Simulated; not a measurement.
InSb (wurtzite, P6_3mc), PBEsol in a plane-wave PAW code, all energies at zero smearing, with the estimated change up to a 700 eV cutoff added, with one set of potentials and settings (totals compare only within such a set). Cell of 4 atoms (2 In, 2 Sb): -23867.541 eV.

| element | reference phase | E (eV/atom) |
|---|---|---|
| In | I4/mmm, 1 atoms in the cell | -5525.4724 |
| Sb | R-3m, 2 atoms in the cell | -6408.1643 |

Formation energy per atom, worked out: (-23867.541 − 2×(-5525.4724) − 2×(-6408.1643))/4 = -0.067 eV/atom (-6 kJ per mol of atoms), at 0 K, without zero-point energy or fitted corrections.

The start of the workflow was typed in or built on a structure type; neither database checked (COD, Materials Project) lists it. It is not the phase usual at ambient conditions (space group No. 216). Symmetry was held in the PBEsol relaxation; of distortions, only those at the zone centre were tested. The references are the lowest solids computed at this level, not always the standard phases. Spin–orbit coupling is left out wherever it is not named.

Potentials: the earlier of the program's two PAW sets. The files were generated under PBE; for other functionals the program regenerates the frozen cores, and for LDA and PBEsol the local potential too.
